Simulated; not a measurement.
Input:

Input:
```yaml
crystal:
  lattice:
    - [2.7370552219, 0.0, 0.0]
    - [-1.3685276109, 2.3703593537, 0.0]
    - [0.0, 0.0, 4.3448157595]
  atoms:
    - { symbol: Tc, position: [0.0, 0.0, 0.0] }
    - { symbol: Ir, position: [0.3333333333, 0.6666666667, 0.5] }
kpoints:
  mp_grid: { grid: [17, 17, 10] }
hamiltonian:
  xc: r2scan
  pseudopotentials: { kind: paw }
scf:
  occupations: { method: gaussian, width: 0.1 }
relax:
  f_tol: 0.01
  max_steps: 60
  cell: { stress_tol: 0.015 }
output: { eigenvalues: true }
```

Output (shortened):

```
Pseudopotential: Tc, paw, valence charge 15
Pseudopotential: Ir, paw, valence charge 17
Functional definition: r2SCAN
Crystal: 2 atoms, lattice volume = 28.188 Å³
Basis set: ecut = 500 eV, 699 PW (Γ), exchange–correlation on 80×80×128 points (64 copies of the dense FFT grid, shifted against one another)
Bands: 20, of which v1, the nominal top of the filled ones, is band 16 counted from 1 (15 counted from 0)
Symmetry: 12 space group operations
Space group: P-6m2 (ITA 187), of the structure as read, at distance tolerance 3.0e-5 Å
k-points: 198 of 2890 (time reversal used)
SCF iter   1: F=—  HF=-17360.671402 eV  |F-HF|=—  |Δ(HF+E_count)|=         —  Δρ=1.56e-1  dr2=1.85e1  dr2_τ=1.09e0  ethr=3.10e-3  ⟨swp⟩=4.1  Hψ=15507  notcnv=0
preconditioner: auto → none
SCF iter   2: F=—  HF=-17358.860437 eV  |F-HF|=—  |Δ(HF+E_count)|=    1.81e0  Δρ=7.19e-2  dr2=1.97e0  dr2_τ=2.27e0  ethr=3.10e-3  ⟨swp⟩=2.4  Hψ=9037  notcnv=0  defer=39
SCF iter   3: F=—  HF=-17358.781685 eV  |F-HF|=—  |Δ(HF+E_count)|=   7.88e-2  Δρ=1.79e-2  dr2=7.08e-2  dr2_τ=1.71e-2  ethr=3.10e-3  ⟨swp⟩=2.7  Hψ=7743  notcnv=0  defer=41
SCF iter   4: F=—  HF=-17358.791008 eV  |F-HF|=—  |Δ(HF+E_count)|=   9.32e-3  Δρ=5.33e-3  dr2=5.39e-3  dr2_τ=7.36e-4  ethr=2.21e-4  ⟨swp⟩=2.3  Hψ=7314  notcnv=0  defer=39
SCF iter   5: F=—  HF=-17358.792639 eV  |F-HF|=—  |Δ(HF+E_count)|=   1.63e-3  Δρ=8.74e-4  dr2=2.38e-4  dr2_τ=2.65e-5  ethr=1.69e-5  ⟨swp⟩=2.1  Hψ=5768  notcnv=0  defer=39
SCF iter   6: F=—  HF=-17358.792651 eV  |F-HF|=—  |Δ(HF+E_count)|=   1.16e-5  Δρ=1.99e-4  dr2=1.10e-5  dr2_τ=1.72e-6  ethr=7.43e-7  ⟨swp⟩=2.2  Hψ=6440  notcnv=0  defer=38
SCF iter   7: F=—  HF=-17358.792655 eV  |F-HF|=—  |Δ(HF+E_count)|=   4.62e-6  Δρ=4.41e-5  dr2=1.10e-6  dr2_τ=1.25e-7  ethr=3.44e-8  ⟨swp⟩=2.5  Hψ=6183  notcnv=0  defer=38
SCF iter   8: F=-17358.792655 eV  HF=-17358.792655 eV  |F-HF|=5.25e-8  |Δ(HF+E_count)|=   4.38e-8  Δρ=1.55e-5  dr2=7.53e-8  dr2_τ=2.12e-8  ethr=3.13e-10  ⟨swp⟩=4.0  Hψ=16782  notcnv=0
SCF 1 converged in 8 iterations: F = -17358.792655 eV  dr2 = 7.53e-8
relax step   1: F+E_penalty+E_count = -17358.79265508 eV  Δ(F+E_penalty+E_count) = +0.000e0 eV  max|allowed force component| = 7.517e-18 eV/Å  Δτ_max = 0.0000 Å  P = -0.059 GPa  Ω = 28.188 Å³  (8 SCF iters, dr2 threshold 1.00e-7 eV, accepted)
Crystal: 2 atoms, lattice volume = 28.162 Å³
iter 1 solved again at ethr=2.77e-7 eV; its pass at ethr=3.10e-3 eV (dr2=8.87e-5 eV) is discarded
SCF iter   1: F=—  HF=-17358.791550 eV  |F-HF|=—  |Δ(HF+E_count)|=         —  Δρ=7.13e-4  dr2=1.27e-4  dr2_τ=1.99e-3  ethr=2.77e-7  ⟨swp⟩=3.0  Hψ=21767  notcnv=0
preconditioner: auto → none
SCF iter   2: F=—  HF=-17358.792618 eV  |F-HF|=—  |Δ(HF+E_count)|=   1.07e-3  Δρ=5.11e-4  dr2=1.53e-4  dr2_τ=2.75e-5  ethr=2.77e-7  ⟨swp⟩=2.0  Hψ=6968  notcnv=0
SCF iter   3: F=—  HF=-17358.792648 eV  |F-HF|=—  |Δ(HF+E_count)|=   3.01e-5  Δρ=8.06e-4  dr2=4.44e-4  dr2_τ=5.58e-5  ethr=2.77e-7  ⟨swp⟩=2.0  Hψ=5541  notcnv=0  recentre
SCF iter   4: F=—  HF=-17358.792606 eV  |F-HF|=—  |Δ(HF+E_count)|=   4.23e-5  Δρ=1.57e-4  dr2=2.08e-6  dr2_τ=1.43e-7  ethr=2.77e-7  ⟨swp⟩=2.1  Hψ=5215  notcnv=0
SCF iter   5: F=-17358.792607 eV  HF=-17358.792607 eV  |F-HF|=4.19e-9  |Δ(HF+E_count)|=   1.29e-6  Δρ=1.70e-5  dr2=3.24e-8  dr2_τ=3.34e-8  ethr=6.25e-10  ⟨swp⟩=3.2  Hψ=17229  notcnv=0
SCF 2 converged in 5 iterations: F = -17358.792607 eV  dr2 = 3.24e-8
relax step   2: F+E_penalty+E_count = -17358.79260701 eV  Δ(F+E_penalty+E_count) = +4.807e-5 eV  max|allowed force component| = 6.245e-17 eV/Å  Δτ_max = 0.0000 Å  P = +0.199 GPa  Ω = 28.162 Å³  energy of the carried Pulay correction = +1.460e-5 eV  (5 SCF …
Crystal: 2 atoms, lattice volume = 28.182 Å³
iter 1 solved again at ethr=7.04e-8 eV; its pass at ethr=3.10e-3 eV (dr2=2.25e-5 eV) is discarded
SCF iter   1: F=—  HF=-17358.792562 eV  |F-HF|=—  |Δ(HF+E_count)|=         —  Δρ=3.70e-4  dr2=3.40e-5  dr2_τ=5.73e-4  ethr=7.04e-8  ⟨swp⟩=3.0  Hψ=21569  notcnv=0
preconditioner: auto → none
SCF iter   2: F=—  HF=-17358.792872 eV  |F-HF|=—  |Δ(HF+E_count)|=   3.11e-4  Δρ=1.40e-4  dr2=3.17e-6  dr2_τ=2.20e-6  ethr=7.04e-8  ⟨swp⟩=2.0  Hψ=6969  notcnv=0
SCF iter   3: F=—  HF=-17358.792872 eV  |F-HF|=—  |Δ(HF+E_count)|=   4.51e-7  Δρ=1.82e-4  dr2=2.07e-5  dr2_τ=2.55e-6  ethr=9.89e-9  ⟨swp⟩=2.0  Hψ=5644  notcnv=0  recentre
SCF iter   4: F=—  HF=-17358.792870 eV  |F-HF|=—  |Δ(HF+E_count)|=   1.89e-6  Δρ=7.89e-5  dr2=1.41e-6  dr2_τ=1.78e-7  ethr=9.89e-9  ⟨swp⟩=2.0  Hψ=5499  notcnv=0
SCF iter   5: F=—  HF=-17358.792870 eV  |F-HF|=—  |Δ(HF+E_count)|=   1.49e-7  Δρ=1.26e-5  dr2=1.49e-8  dr2_τ=5.69e-9  ethr=4.40e-9  ⟨swp⟩=1.5  Hψ=4780  notcnv=0
SCF iter   6: F=—  HF=-17358.792870 eV  |F-HF|=—  |Δ(HF+E_count)|=   1.07e-8  Δρ=4.19e-6  dr2=1.28e-9  dr2_τ=3.91e-10  ethr=4.65e-11  ⟨swp⟩=2.1  Hψ=5690  notcnv=0
SCF iter   7: F=—  HF=-17358.792870 eV  |F-HF|=—  |Δ(HF+E_count)|=   1.06e-9  Δρ=7.26e-7  dr2=1.01e-10  dr2_τ=2.23e-11  ethr=3.99e-12  ⟨swp⟩=2.0  Hψ=6018  notcnv=0
SCF iter   8: F=—  HF=-17358.792870 eV  |F-HF|=—  |Δ(HF+E_count)|=  7.28e-12  Δρ=1.85e-7  dr2=7.78e-12  dr2_τ=5.56e-13  ethr=1.00e-12  ⟨swp⟩=1.0  Hψ=3960  notcnv=0
SCF iter   9: F=-17358.792870 eV  HF=-17358.792870 eV  |F-HF|=3.64e-12  |Δ(HF+E_count)|=  3.64e-12  Δρ=2.25e-8  dr2=5.72e-14  dr2_τ=3.90e-14  ethr=1.00e-12  ⟨swp⟩=5.0  Hψ=15952  notcnv=0
SCF 3 converged in 9 iterations: F = -17358.792870 eV  dr2 = 5.72e-14
relax step   3: F+E_penalty+E_count = -17358.79287001 eV  Δ(F+E_penalty+E_count) = -2.149e-4 eV  max|allowed force component| = 2.544e-17 eV/Å  Δτ_max = 0.0000 Å  P = -0.017 GPa  Ω = 28.182 Å³  energy of the carried Pulay correction = +2.986e-6 eV  (9 SCF iters, accepted)
Crystal: 2 atoms, lattice volume = 28.180 Å³
iter 1 solved again at ethr=4.11e-10 eV; its pass at ethr=3.10e-3 eV (dr2=1.31e-7 eV) is discarded
SCF iter   1: F=—  HF=-17358.792871 eV  |F-HF|=—  |Δ(HF+E_count)|=         —  Δρ=1.31e-5  dr2=1.33e-7  dr2_τ=2.68e-7  ethr=4.11e-10  ⟨swp⟩=1.9  Hψ=18985  notcnv=0
preconditioner: auto → none
SCF iter   2: F=—  HF=-17358.792871 eV  |F-HF|=—  |Δ(HF+E_count)|=   3.66e-7  Δρ=5.09e-5  dr2=1.87e-6  dr2_τ=2.19e-7  ethr=4.11e-10  ⟨swp⟩=2.0  Hψ=6596  notcnv=0  recentre
SCF iter   3: F=-17358.792871 eV  HF=-17358.792871 eV  |F-HF|=4.73e-11  |Δ(HF+E_count)|=   1.85e-7  Δρ=1.46e-6  dr2=3.93e-10  dr2_τ=3.82e-10  ethr=2.50e-12  ⟨swp⟩=4.0  Hψ=18186  notcnv=0
SCF 4 converged in 3 iterations: F = -17358.792871 eV  dr2 = 3.93e-10
relax step   4: F+E_penalty+E_count = -17358.79287113 eV  Δ(F+E_penalty+E_count) = -1.117e-6 eV  max|allowed force component| = 5.320e-17 eV/Å  Δτ_max = 0.0000 Å  P = +0.003 GPa  Ω = 28.180 Å³  energy of the carried Pulay correction = +4.033e-6 eV  (3 SCF …
Crystal: 2 atoms, lattice volume = 28.180 Å³
iter 1 solved again at ethr=9.52e-9 eV; its pass at ethr=3.10e-3 eV (dr2=3.05e-6 eV) is discarded
SCF iter   1: F=—  HF=-17358.792872 eV  |F-HF|=—  |Δ(HF+E_count)|=         —  Δρ=6.65e-6  dr2=1.59e-9  dr2_τ=1.15e-8  ethr=9.52e-9  ⟨swp⟩=4.0  Hψ=28475  notcnv=0
preconditioner: auto → none
SCF iter   2: F=—  HF=-17358.792872 eV  |F-HF|=—  |Δ(HF+E_count)|=   1.85e-9  Δρ=3.17e-6  dr2=2.95e-10  dr2_τ=5.36e-10  ethr=4.96e-12  ⟨swp⟩=3.0  Hψ=7867  notcnv=0
SCF iter   3: F=—  HF=-17358.792872 eV  |F-HF|=—  |Δ(HF+E_count)|=  6.66e-10  Δρ=1.52e-6  dr2=1.48e-9  dr2_τ=1.99e-10  ethr=1.00e-12  ⟨swp⟩=2.2  Hψ=6103  notcnv=0  recentre
SCF iter   4: F=—  HF=-17358.792872 eV  |F-HF|=—  |Δ(HF+E_count)|=  1.35e-10  Δρ=6.56e-7  dr2=9.59e-11  dr2_τ=2.67e-11  ethr=1.00e-12  ⟨swp⟩=2.0  Hψ=5411  notcnv=0
SCF iter   5: F=-17358.792872 eV  HF=-17358.792872 eV  |F-HF|=1.09e-11  |Δ(HF+E_count)|=  1.09e-11  Δρ=9.38e-8  dr2=1.04e-12  dr2_τ=8.88e-13  ethr=1.00e-12  ⟨swp⟩=4.1  Hψ=16749  notcnv=0
SCF 5 converged in 5 iterations: F = -17358.792872 eV  dr2 = 1.04e-12
relax step   5: F+E_penalty+E_count = -17358.79287223 eV  Δ(F+E_penalty+E_count) = -1.100e-6 eV  max|allowed force component| = 4.857e-17 eV/Å  Δτ_max = 0.0000 Å  P = +0.003 GPa  Ω = 28.180 Å³  stress off target by 4.62e-3 GPa  SCF on the basis re-selected at …
basis re-selected at this cell: Δ(F+E_penalty+E_count) = -1.100e-6 eV, ΔP =  0.000 GPa vs the last step
the relaxation is at rest under the 12 symmetry operations that the run kept from its start: a minimum is not shown …
SCF converged after 5 iterations
Stability not checked: this state was not tested for a lower state beside it, because too few of the mixer's solves of this state at the end of the SCF gave a …
Free energy (F): -17358.792872 eV
Harris-Foulkes:  -17358.792872 eV  (|F-HF|=1.09e-11)
Internal energy: -17358.785053 eV  (E = F + TS)
E sigma→0 (E₀):  -17358.788962 eV
Entropy (-TS):   -0.007820 eV (-3.910 meV/atom)
Fermi energy:    24.349659 eV
--- Per-component energies (eV) ---
  E_band       = -160.321979
  E_kinetic    = 1246.513162
  E_local      = -2244.685164  (includes V_loc(G=0)·N_el)
  E_nonlocal   = 358.217269
  E_hartree    = 730.397051
  E_xc         = -490.238988
  E_vxc        = -666.157826  (∫ρ·V_xc dr)
  E_paw        = -12543.983418  (= ΣΔE_a)
  E_vpaw       = -358.193583  (= ΣTr[D̂ρ^β])
  E_aug_tail   = -0.000045  (compensation charges beyond the density's cutoff)
  E_vtau       = 43.190111  (kinetic-family band-sum trace: ∫τ·v_τ [+ j·A + Jᵃ·Aᵃ] dr)
  E_ewald      = -4414.444485
  E_core_change = -0.560435  (= ΣΔE_core)
  E_smearing   = -0.007820  (= −TS)
  E_closure    = 0.000000  (closes the sum)
  Σ components = -17358.792872   (vs F -17358.792872, Δ=0.00e0)
  [band-id]    e_kinetic+e_local+e_nonlocal+2·e_hartree+e_vxc+e_vpaw+e_augmentation_tail+e_vtau = -160.321975   (vs E_band -160.321979, Δ=4.15e-6)
--- Forces (eV/Å), atoms counted from 1 ---
  atom   1  Tc     0.00000000     0.00000000     0.00000000
  atom   2  Ir     0.00000000     0.00000000     0.00000000
  max |Σ_I F_I| component: 1.06e-16 eV/Å
--- Stress (GPa, compression-positive) ---
        0.001963       0.000000       0.000000
        0.000000       0.001963       0.000000
        0.000000       0.000000       0.004617
  P = ⅓ Tr σ = 0.0028 GPa (0.028 kbar)
--- Band table (eV; the first three rows and the last of 198) ---
  k-point 0: bands = ["-70.5266", "-44.9037", "-26.8248", "-26.4745", "-26.4745", "-16.2458", "-15.5976", "-15.5976", "14.1190", "17.2484", "20.7751", "20.7751", "21.5885", "22.5152", "22.5152", "22.7277", "22.7277", "24.8447", "25.9657", "25.9657"]
  k-point 1: bands = ["-70.5266", "-44.9039", "-26.8224", "-26.4745", "-26.4745", "-16.2517", "-15.5978", "-15.5978", "14.2234", "17.2962", "20.7372", "20.7372", "21.5180", "22.3223", "22.3223", "22.9851", "22.9851", "24.4529", "25.9747", "25.9747"]
  k-point 2: bands = ["-70.5266", "-44.9044", "-26.8160", "-26.4744", "-26.4744", "-16.2671", "-15.5981", "-15.5981", "14.5164", "17.4343", "20.6547", "20.6547", "21.3166", "22.0720", "22.0720", "23.4119", "23.4119", "23.5224", "25.9719", "25.9719"]
  k-point 197: bands = ["-70.4757", "-44.7285", "-26.9366", "-26.8606", "-26.7176", "-16.3614", "-16.2375", "-16.1031", "18.6207", "18.6768", "19.4387", "19.5412", "20.3704", "21.8143", "22.9255", "23.3276", "25.3656", "26.2094", "32.0669", "32.9593"]
--- Relaxed structure (4 steps of the walk, 3 accepted, 1 SCFs on fresh bases) ---
  F+E_penalty+E_count = -17358.79287223 eV   max|allowed force component| = 4.857e-17 eV/Å   (the final SCF, on the basis selected at the relaxed cell)
  cell:  # Å, volume = 28.1804 Å³
    - [2.734352177382655, -2.8839003050324144e-11, 0.0]
    - [-1.3671760886663522, 2.3680184485210924, 0.0]
    - [0.0, 0.0, 4.352188432906956]
  atoms:
    - { symbol: Tc, position: [0.0, -2.7755575615628914e-17, 0.0] }
    - { symbol: Ir, position: [0.33333333333333337, 0.6666666666666667, 0.5] }
```

Cost: very roughly 80 core-seconds on shared cores.

The first step of the workflow began from a Materials Project structure, measured or hypothetical; the Crystallography Open Database copy checked does not list it. With Tc and Ir taken as one species the cell has the higher symmetry P6_3/mmc, so it may be an ordered model of a mixed-site phase. Whether it is the stable phase at ambient conditions was not checked. The r²SCAN relaxation kept the symmetry of its start; its stability against distortions is not shown here. No spin polarisation was allowed. Scalar-relativistic: spin–orbit coupling is off unless named, which matters more the heavier the elements.

Potentials: the later of the program's two PAW sets.

The program is a plane-wave DFT code.
